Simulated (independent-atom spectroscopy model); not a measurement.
Calculated core-loss signals from Born partial cross sections, each subshell integrated from its own tabulated edge; fine structure, white lines and giant resonances are missing. Listed are K, p, d and f edges from 35 to 3200 eV; where a pair is split by more than 0.35 of the window only the lower edge is given, and overlap of windows is ignored. Conditions: 80 keV beam, collection semi-angle 50 mrad, window 50 eV.

Problem. Every element of the compound shows at least one peak. Which elements are present, and in what ratio?

| edge (eV) | relative intensity |
| --- | --- |
| 55 | 100.0 |
| 454 | 7.8 |
| 532 | 3.9 |

In this model the signal per atom, relative to the largest, is 1.00 for the peak at 55, 0.0778 for the peak at 454, 0.0171 for the peak at 532.

Solution. Li₇Ti₇O₁₆. Assignments: 55 Li K, 454 Ti L2,3, 532 O K. Intensity over signal per atom gives Li 100.0/1.00 ≈ 100, Ti 7.8/0.0778 ≈ 100, O 3.9/0.0171 ≈ 230, in the ratio 7 : 7 : 16.
